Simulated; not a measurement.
Mn (fcc (Cu type), Fm-3m) at seven volumes, the unnamed program at the LDA level (PAW), scaled uniformly. One row is withheld.

```tsv
V (Å³/atom)	P (GPa)
9.172	38.37
9.474	23.48
9.777	10.79
10.079	-0.01
10.382	?
10.684	-17.02
10.986	-23.65
```

### Question
Fit the shown pressures and predict the withheld one.

### Answer
P = (3/2)B₀(x^(7/2) − x^(5/2))[1 + (3/4)(B′ − 4)(x − 1)] with x = (V₀/V)^(2/3). Least squares on the six rows gives V₀ = 10.079 Å³/atom, B₀ = 331 GPa, B′ = 4.35. At V = 10.382, x = 0.9804 and P = -9.19 GPa. The run itself gave -9.20 GPa.

This is a known high-temperature phase of the composition, computed here at zero pressure and temperature. Symmetry was held in the LDA relaxation; its stability against distortions is not shown here. The workflow began spin-polarised and lost its moments.

Potentials: the later of the program's two PAW sets.
